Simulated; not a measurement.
Ta5Si3:
Space group I4/mcm (No. 140); a = 6.4627 Å, b = 6.4627 Å, c = 11.7294 Å, α = 90.00°, β = 90.00°, γ = 90.00°

```
atom  site  symmetry       x       y       z
----  ----  --------  ------  ------  ------
Si      4a       422  0.0000  0.0000  0.2500
Ta     16l       ..m  0.3353  0.1647  0.1503
Si      8h      m.2m  0.1302  0.3698  0.0000
Ta      4c     4/m..  0.0000  0.0000  0.0000
```
(The calculation used a cell of 16 atoms; values per cell refer to that cell.)

Relaxed at zero pressure with the unnamed program at the LDA level (PAW).

Problem. The volume is lowered by 3 % and shape and atoms relax at that volume. What pressure results, and how do the axes share the change?

Solution. 7.7 GPa; a -1.0 %, b -1.0 %, c -1.1 %; the energy rises by 11 meV/atom.

Problem. Give the new structure.

Solution. 
Space group I4/mcm (No. 140); a = b = 6.400 Å, c = 11.601 Å, α = β = γ = 90.00°

```tsv
atom	site	symmetry	x	y	z
Si	4a	422	0.0000	0.0000	0.2500
Ta	16l	..m	0.3354	0.1646	0.1505
Si	8h	m.2m	0.1302	0.3698	0.0000
Ta	4c	4/m..	0.0000	0.0000	0.0000
```

The phase is kept; no other phase was compared at this pressure.

The workflow started from an entry of the Crystallography Open Database (COD). Whether it is the stable phase at ambient conditions was not checked. Symmetry was held in the LDA relaxation; its stability against distortions is not shown here. No spin polarisation was allowed. Spin–orbit coupling is left out wherever it is not named.

Potentials: the later of the program's two PAW sets.
